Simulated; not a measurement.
Input and command of a calculation (plane waves; scalar-relativistic PAW potentials unless the input names others):

```yaml
crystal:
  lattice:
    - [3.8822962563, -0.07983418, -0.07983418]
    - [-0.07983418, 3.8822962563, -0.07983418]
    - [-0.07983418, -0.07983418, 3.8822962563]
  atoms:
    - { symbol: Tl, position: [0.0086782419, 0.0086782419, 0.0086782419] }
    - { symbol: Bi, position: [0.4913217581, 0.4913217581, 0.4913217581] }
basis:
  ecutwfc: 420
kpoints:
  mp_grid: { grid: [9, 9, 9] }
hamiltonian:
  xc: pbe
  hubbard: { sites: [{ species: Tl, l: f, u_eff: 4.0 }] }
scf:
  occupations: { method: gaussian, width: 0.1 }
  max_iter: 50
output:
  forces: true
  eigenvalues: true
  stress: true
```

```bash
dft run input.yaml --threads 1 --pin off --max-ram 1331MiB --backend cpu --events-out ev --progress --plain --runs-dir out
```

Q: What is wrong with this input?

A: The program refuses it, because of a U on a shell that isn't there (hamiltonian.hubbard: not typed → {"sites": [{"species": "Tl", "l": "f", "u_eff": 4.0}]}). Without that key it is accepted.

Abridged log:
```
Error: inconsistent input (hamiltonian.hubbard.sites[].l, hamiltonian.hubbard.sites[].shell): hamiltonian.hubbard: the Tl pseudopotential carries no l=3 pseudo-atomic shell — pick an l its table provides
```